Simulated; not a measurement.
Pd:
```
Pd
1.0
    0.00000     1.91935     1.91935
    1.91935     0.00000     1.91935
    1.91935     1.91935     0.00000
Pd
1
Cartesian
  0.00000   0.00000   0.00000
```

Relaxed with LDA. Special points in fractions of this cell's reciprocal vectors: Γ (0.000, 0.000, 0.000); X (0.500, 0.000, 0.500); U (0.625, 0.250, 0.625); K (0.375, 0.375, 0.750); L (0.500, 0.500, 0.500); W (0.500, 0.250, 0.750).

### Question
List the band energies nearest the Fermi level at these points for the unnamed program at the LDA level (PAW).

### Answer
In eV from the Fermi level; about four levels below and three above (degenerate sets whole), none deeper than 8.9 eV; … stands for higher levels left out; points with the same levels are listed once.

```
k                          below        above
-  -----------------------------  -----------
Γ  -3.07 -3.07 -3.07 -1.31 -1.31            …
X              -5.80 -5.51 -0.04  0.32 0.32 …
U        -4.48 -2.16 -1.03 -0.18            …
L        -3.12 -3.12 -0.02 -0.02            …
W        -4.66 -3.66 -3.66 -1.43       0.32 …
```

Space group Fm-3m (fcc (Cu type)). The LDA relaxation kept the symmetry of its start. No spin polarisation was allowed. Scalar-relativistic: spin–orbit coupling is off unless named, which matters more the heavier the elements.

Potentials: the earlier of the program's two PAW sets. The files were generated under PBE; for other functionals the program regenerates the frozen cores, and for LDA and PBEsol the local potential too.
